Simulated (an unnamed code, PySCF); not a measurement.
Problem. Name substances whose values fall in all of these windows: mean static polarisability 39 to 54 bohr³ (CAM-B3LYP/def2-TZVPD, PySCF); atomisation energy De 410 to 530 kJ/mol (CCSD(T)/CBS(def2-TZVPPD,def2-QZVPPD), the unnamed code); vertical ionisation energy (to the doublet) 8.5 to 12 eV (CCSD(T)/CBS(def2-TZVPPD,def2-QZVPPD), the unnamed code).

Solution. Several could match; the one computed here: 

```tsv
substance	mean static polarisability	atomisation energy De	vertical ionisation energy (to the doublet)	conditions
ClGa (SMILES [Cl][Ga])	48.7 bohr³	472.8 kJ/mol	9.81 eV	gas phase, geometry PBE-D3(BJ)/def2-TZVP; geometry B3LYP-D3(BJ)/def2-TZVP (unnamed code). Frozen core, no spin-orbit coupling
```

Stability and synthesis are not judged here.
